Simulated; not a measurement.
Values for one crystal, relaxed and computed with PBE (plane waves, PAW); other levels are named.

| Item | Result |
|---|---|
| Volume per atom | 13.02 Å³ |
| Band gap | 2.17 eV (indirect) |
| Electron effective mass with spin–orbit coupling, band 1 of 2 at the edge | 0.76 along [100], 0.53 along [110], 0.43 along [111] (mₑ) |
| Electron effective mass, band 3 of 3 at the edge | 0.28 along [100], 0.28 along [110], 0.38 along [111] (mₑ) |
| Formation energy from the elements (no fitted shifts) | -255 kJ/mol of atoms |
| Electron effective mass, band 1 of 3 at the edge | 6.7 along [100], 0.61 along [110], 0.47 along [111] (mₑ) |
| Conduction-band minimum | at Γ |

### Question
Pick the material that matches.
A. ZnO, wurtzite
B. In2O3, bixbyite
C. KTaO3, cubic perovskite
D. SrTiO3, cubic perovskite

### Answer
C, KTaO3, cubic perovskite

Space group Pm-3m (cubic perovskite). The cell was relaxed with PBE under the symmetry of its start. No spin polarisation was allowed. The references are the lowest solids computed at this level, not always the standard phases (solids in place of the gases). Spin–orbit coupling is left out wherever it is not named.

Potentials: the earlier of the program's two PAW sets.
